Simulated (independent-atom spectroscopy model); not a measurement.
**KPrMgWO₆: X-ray fluorescence**

Material: KPrMgWO₆, density 6.317 g/cm³ (from a DFT-relaxed cell). Calculated with the Sherman equation for a thick sample under monochromatic light: primary fluorescence only, ideal detector. Only a fixed set of main lines is modelled (Kα, Kβ; from Sc Lℓ, Lη, Lα, Lβ1-4,6,15, Lγ1-3; from Gd Mα and Mβ, which are rough), and Siegbahn partners within 80 eV are merged at their weighted mean. Lines under 1 keV or 0.3 % are left out.

Conditions: 20.216 keV photons, incidence 45°, take-off 45° from the surface.

| energy (keV) | assignment | relative intensity | depth (μm) |
| --- | --- | --- | --- |
| 1.773 | W Mα1,2 | 1.8 | 0.58 |
| 1.834 | W Mβ | 0.58 | 0.54 |
| 3.313 | K Kα1,2 | 1.0 | 1.2 |
| 5.031 | Pr Lα1,2 | 10.0 | 2.9 |
| 5.489 | Pr Lβ1 | 7.3 | 3.6 |
| 5.497 | Pr Lβ4 | 1.6 | 3.6 |
| 5.593 | Pr Lβ3 | 2.6 | 3.7 |
| 5.851 | Pr Lβ2,15 | 2.3 | 4.1 |
| 6.327 | Pr Lγ1 | 1.2 | 3.6 |
| 6.610 | Pr Lγ2,3 | 0.93 | 3.4 |
| 7.387 | W Lℓ | 3.6 | 4.1 |
| 8.391 | W Lα1,2 | 100.0 | 5.4 |
| 8.724 | W Lη | 2.0 | 5.8 |
| 9.525 | W Lβ4 | 12.4 | 7.0 |
| 9.612 | W Lβ6 | 1.5 | 7.1 |
| 9.672 | W Lβ1 | 91.3 | 7.2 |
| 9.819 | W Lβ3 | 16.5 | 7.4 |
| 9.960 | W Lβ2,15 | 25.2 | 7.7 |
| 11.285 | W Lγ1 | 16.9 | 7.2 |
| 11.646 | W Lγ2,3 | 6.7 | 6.6 |

The depth is the 1/e sampling depth of each line in this geometry.

No peak is listed for Mg, O: its lines are not excited, lie outside the range or fall under the cut.
